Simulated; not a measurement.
Values for one crystal, relaxed and computed with an electronic-structure code at the PBEsol level (PAW); other levels are named.

```yaml
volume_per_atom: 20.03 Å³
band_gap: 0.30 eV (indirect)
Pressure derivative B′: 4.2
Electronic dielectric constant ε∞ (DFPT): 13.0 (xx = yy), 14.1 (zz)
hill_bulk_and_shear_moduli: 94.0 and 60.5 GPa
debye_temperature_from_the_elastic_constants: 619 K
Young's modulus: 149 GPa
```

**Question.** Which compound is it?
A. C, P6_3/mmc (C on 4f, C on 4f, C on 4e)
B. C, P6_3/mmc (C on 4e, C on 4f)
C. Si, P6_3/mmc (Si on 4f)
D. C, P6_3/mmc (C on 6h)

**Answer.** C, Si, P6_3/mmc (Si on 4f)

The workflow started from a Materials Project entry (that database holds measured and hypothetical structures alike); the Crystallography Open Database copy checked does not list it. It is not the phase usual at ambient conditions (space group No. 227). The cell was relaxed with PBEsol under the symmetry of its start; its stability against distortions is not shown here.

Potentials: the earlier of the program's two PAW sets. The files were generated under PBE; for other functionals the program regenerates the frozen cores, and for LDA and PBEsol the local potential too.
